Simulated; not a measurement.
As (dhcp (α-La type), P6_3/mmc) at seven volumes, DFT-PBE with PAW potentials, shape and atoms relaxed at each. One row is withheld.

```tsv
V (Å³/atom)	P (GPa)
17.551	9.19
18.130	?
18.708	2.57
19.287	0.00
19.866	-2.21
20.444	-4.07
21.023	-5.67
```

Problem. Fit the shown pressures and predict the withheld one.

Solution. P = (3/2)B₀(x^(7/2) − x^(5/2))[1 + (3/4)(B′ − 4)(x − 1)] with x = (V₀/V)^(2/3). Least squares on the six rows gives V₀ = 19.285 Å³/atom, B₀ = 79.3 GPa, B′ = 4.38. At V = 18.130, x = 1.0420 and P = 5.61 GPa. The run itself gave 5.55 GPa.

A made-up cell: these elements were put on the sites of a structure type; neither database checked (COD, Materials Project) lists it. It is not the phase usual at ambient conditions (space group No. 166). The cell was relaxed with PBE under the symmetry of its start; its stability against distortions is not shown here.

Potentials: the later of the program's two PAW sets.
